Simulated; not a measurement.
Each is relaxed and computed with plane-wave PAW r²SCAN. Which is the only one with a gap?
(A) LaCu2Ge2, I4/mmm (La on 2a, Cu on 4d, Ge on 4e)
(B) NaLaS2, I4_1/amd (Na on 4a, La on 4b, S on 8e)
(C) LaGe3Ru, I4mm (La on 2a, Ge on 2a, Ge on 4b, Ru on 2a)
(D) LaAs2Ru2, I4/mmm (La on 2a, As on 4e, Ru on 4d)

B, NaLaS2, I4_1/amd (Na on 4a, La on 4b, S on 8e). NaLaS2: gap 2.79 eV (indirect); LaCu2Ge2: metal; LaAs2Ru2: metal; LaGe3Ru: metal. Standing as an ambient phase not checked: NaLaS2, I4_1/amd (Na on 4a, La on 4b, S on 8e); LaCu2Ge2, I4/mmm (La on 2a, Cu on 4d, Ge on 4e); LaAs2Ru2, I4/mmm (La on 2a, As on 4e, Ru on 4d); LaGe3Ru, I4mm (La on 2a, Ge on 2a, Ge on 4b, Ru on 2a). All cells were relaxed under the symmetry of their starts (and spin orders); stability against distortions was not tested throughout. Rows with no word on spin ran without spin polarisation. Scalar-relativistic: spin–orbit coupling is off unless named, which matters more the heavier the elements.

Potentials: the later of the program's two PAW sets.
